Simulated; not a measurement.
Bi2Te3:
```xyz
5
Lattice="2.2003 1.2704 10.5327 -2.2003 1.2704 10.5327 0.0000 -2.5407 10.5327" Properties=species:S:1:pos:R:3 pbc="T T T"
Bi     0.0000     0.0000    12.5761
Bi     0.0000     0.0000    19.0221
Te     0.0000     0.0000     0.0000
Te     0.0000     0.0000     6.7797
Te     0.0000     0.0000    24.8185
```

DFT-r²SCAN+D4 with PAW potentials gives a gap of 0.74 eV without spin–orbit coupling, maximum at Γ, minimum at Γ.

What happens when spin–orbit coupling is switched on?

About 0.13 eV is left on the mesh and path.

Space group R-3m. The cell was relaxed with r²SCAN+D4 under the symmetry of its start.

Potentials: the later of the program's two PAW sets.
